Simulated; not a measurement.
Consider the following.

BeS:
```cif
data_Be4S4
_chemical_formula_sum 'Be4 S4'
_space_group_name_H-M_alt 'F-43m'
_space_group_IT_number 216
_space_group_name_Hall 'F -4 2 3'
_cell_length_a 4.83752
_cell_length_b 4.83752
_cell_length_c 4.83752
_cell_angle_alpha 90.000
_cell_angle_beta 90.000
_cell_angle_gamma 90.000
loop_
_atom_site_label
_atom_site_type_symbol
_atom_site_symmetry_multiplicity
_atom_site_Wyckoff_symbol
_atom_site_fract_x
_atom_site_fract_y
_atom_site_fract_z
_atom_site_occupancy
Be1 Be 4 a 0.00000 0.00000 0.00000 1
S1 S 4 d 0.75000 0.75000 0.75000 1
```
(The calculation used a cell of 2 atoms; values per cell refer to that cell.)

This is the PBEsol-relaxed structure.

Q: All from PBEsol in a plane-wave PAW code, unless another level is named. Estimate the largest static χ(2) component.

A: 5.0 pm/V.

Q: Give the Born charges (a third of the trace).

A: Be +1.58, S -1.58 e.

Q: And the electronic dielectric constant ε∞ (DFPT)?

A: 5.38.

The PBEsol relaxation kept the symmetry of its start.

Potentials: the earlier of the program's two PAW sets. The files were generated under PBE; for other functionals the program regenerates the frozen cores, and for LDA and PBEsol the local potential too.
